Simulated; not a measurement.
**ScF3: stiffness from a series of strains**

```yaml
crystal:
  lattice:
    - [4.01245, 0.00000, 0.00000]
    - [0.00000, 4.01245, 0.00000]
    - [0.00000, 0.00000, 4.01245]
  atoms:
    - { symbol: Sc, position: [0.00000, 0.00000, 0.00000] }
    - { symbol: F, position: [0.50000, 0.00000, 0.00000] }
    - { symbol: F, position: [0.00000, 0.50000, 0.00000] }
    - { symbol: F, position: [0.00000, 0.00000, 0.50000] }
```

Atom numbers follow the list: Sc1, F2, F3, F4.

The geometry is COD entry 4127282, unchecked; take it as a test cell.

These are results of an electronic-structure code, DFT, LDA, all-electron LAPW, scalar-relativistic, not measurements.

Numerical set-up: a Γ-centred 6×6×6 k mesh, Fermi–Dirac smearing of 0.02 eV, basis error target 1 meV/atom, no spin polarisation.

The strain is applied along the Cartesian axes of the cell as listed (the other components stay zero). Fractional coordinates are held (clamped ions).

σ is the change of stress from the unstrained cell, whose pressure is -2.92 GPa (positive in compression); in σ tension is positive, so slopes are stress–strain coefficients at that pressure.

Only quantities that a quadratic follows smoothly over the whole series are listed; rougher ones are left out.

```csv
εzz,σzz (GPa),σxx (GPa)
-0.0200,-5.57,-0.32
-0.0100,-2.64,-0.16
0.0000,0.00,0.00
0.0200,4.50,0.29
```

Problem. Fit the series and read off the stiffness at zero strain.

Solution. Least-squares fits y = p0 + p1 x + p2 x² to the rows give σzz (GPa): p1 = 252, p2 = -1300; σxx (GPa): p1 = 15.3, p2 = -34. So C11 = 252 GPa and C12 = 15 GPa, which gives B = (C11 + 2 C12)/3 = 94 GPa.

Problem. One run, at εzz = 0.0100, is withheld. Predict its row.

Solution. The fits give 2.39, 0.15; the run gave 2.37, 0.15.

Run times: 5 timed runs behind this (inputs of 4 atoms) needed 26 to 33 s of wall time each (median 27 s), on one thread of Arm Neoverse V2 or Intel Xeon Platinum 8488C (Sapphire Rapids). Launch command: `dft run input.yaml --threads 1 --pin off --max-ram 4096MiB --backend cpu --events-out ev --progress --plain --runs-dir out`. The hosts were shared, so the times are rough. The program was a development build.
